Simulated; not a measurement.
For a tunnel junction or a leaky gate film, the slowest evanescent state at the electrodes' Fermi level sets the resistance.

α-quartz SiO2 serves as the reference. The Fermi level is put at mid-gap. Of the planes computed for each crystal, the one with the slowest decay is listed. Wanted: the thickness for 4 decades of attenuation, and how many decades a 2.0 nm film gains over the reference.

Where the numbers come from (unnamed code with an older set of its potentials): plane, in the cell as filed, gap, decay constant k, slowest state: r²SCAN, complex band structure, on cells taken as filed or relaxed beforehand.

Cells under pressure at the level used (negative: too large): CaF2 −3 GPa. Spin–orbit coupling is left out unless named.

```csv
crystal,"plane, in the cell as filed",gap on the mesh (eV),k at mid-gap (1/Å),planes computed,slowest state
CaF2 (fluorite),(001),7.78,0.542,2,at Γ
MgH2 (rutile),(111),4.42,0.296,4,at Γ
"α-quartz SiO2, reference",(111),6.61,0.496,2,at Γ
MgF2 (rutile),(111),8.09,0.564,4,at Γ
ZnF2 (rutile),(001),4.27,0.417,4,at Γ
KZnF3 (cubic perovskite),(111),4.63,0.440,3,at Γ
```

Working rules: decades per nm = 2k × 10 Å/ln 10 = 8.686 k; thickness = 4/(decades per nm); extra decades of a 2.0 nm film = 2.0 × (row − reference).

Question: From the table, find decades per nm, thickness and decades beyond the reference for MgF2.

Answer: 
- decades per nm: 8.686 × 0.564 = 4.899
- thickness: 4/4.899 = 0.82 nm
- decades beyond the reference: 2.0 × (4.899 − 4.308) = 1.2

Question: Which order results for decades per nm (highest first)?

Answer: The same steps for every row:

```csv
crystal,decades per nm,thickness (nm),decades beyond the reference
CaF2 (fluorite),4.708,0.85,0.8
MgH2 (rutile),2.571,1.56,−3.5
"α-quartz SiO2, reference",4.308,0.93,0.0
MgF2 (rutile),4.899,0.82,1.2
ZnF2 (rutile),3.622,1.10,−1.4
KZnF3 (cubic perovskite),3.822,1.05,−1.0
```

In order of decades per nm, highest first: MgF2 (4.899 ± 0.29) ≈ CaF2 (4.708 ± 0.28), α-quartz SiO2 (4.308 ± 0.26), KZnF3 (3.822 ± 0.23) ≈ ZnF2 (3.622 ± 0.22), MgH2 (2.571 ± 0.15). The ± follows from allowances picked for this note (decay constant k 6 %), carried to first order and added in quadrature; ≈ joins neighbours closer than their two ± added in quadrature. At the edge of that rule, so that a last digit could turn the call: α-quartz SiO2 and CaF2. 2 of the 5 others clearly beat the reference on this figure.

Question: How does decay constant k go with gap in this set, and what is the usual reason?

Answer: Decay constant k rises with gap in these rows (rank correlation 0.94 over 6 rows). The usual reason: in a two-band picture k at mid-gap grows as the square root of gap times mass.

The gaps are the functional's own, as a rule smaller than measured ones, and k shrinks with them; planes not computed could decay more slowly; interface matching and symmetry filtering by the electrodes are not included. Where several phases of a formula are at hand, those over 0.1 eV/atom above the lowest were not drawn (by r²SCAN where it compared them, else by the largest value; a layered or molecular lowest phase counts only with a dispersion term); other phases could lie lower still. Crystals of Pb, Bi, Tl or Hg, those whose gap spin–orbit coupling moves by over 0.3 eV, and those of Te, I or Sb with no such test at hand were not drawn. Rows were sampled with a lean to familiar crystals, related or not, whatever their agreement with measurement; tables with many equal figures were not kept. Limits of the draw: gap over 1 eV, no layered crystals, primitive or conventional cells alone; no unfamiliar magnets, and cubic perovskites only if shown or known to be stable. As a rule kept out of such tables: 4f compounds, open-shell compounds run without a Hubbard term, cells found unstable in the tests at hand, cells close to a higher symmetry, and runs set to a pressure or over 12 % in volume from the crystal's fullest run.
